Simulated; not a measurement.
SrF$_{2}$ (fluorite, Fm-3m) at seven volumes, plane-wave PAW r²SCAN, scaled uniformly. One row is withheld.

| V (Å³/atom) | P (GPa) | gap on the k-mesh (eV) |
|---|---|---|
| 14.722 | 8.73 | 8.14 |
| 15.208 | 5.32 | 7.95 |
| 15.693 | 2.44 | 7.77 |
| 16.178 | 0.01 | 7.60 |
| 16.664 | -2.04 | 7.44 |
| 17.149 | ? | ? |
| 17.634 | -5.24 | 7.14 |

### Question
Fit the shown pressures and predict the withheld one.

### Answer
P = (3/2)B₀(x^(7/2) − x^(5/2))[1 + (3/4)(B′ − 4)(x − 1)] with x = (V₀/V)^(2/3). Least squares on the six rows gives V₀ = 16.181 Å³/atom, B₀ = 74.3 GPa, B′ = 4.61. At V = 17.149, x = 0.9620 and P = -3.78 GPa. The run itself gave -3.78 GPa.

### Question
Do the same for the gap.

### Answer
A parabola in y = ln(V/V₀) gives E_g = 7.60 + (-5.5)y + (2)y² eV; at y = 0.0581 that is 7.29 eV. The run gave 7.29 eV.

Symmetry was held in the r²SCAN relaxation; phonons on a q-mesh show no instability. Scalar-relativistic: spin–orbit coupling is off unless named, which matters more the heavier the elements.

Potentials: the later of the program's two PAW sets.
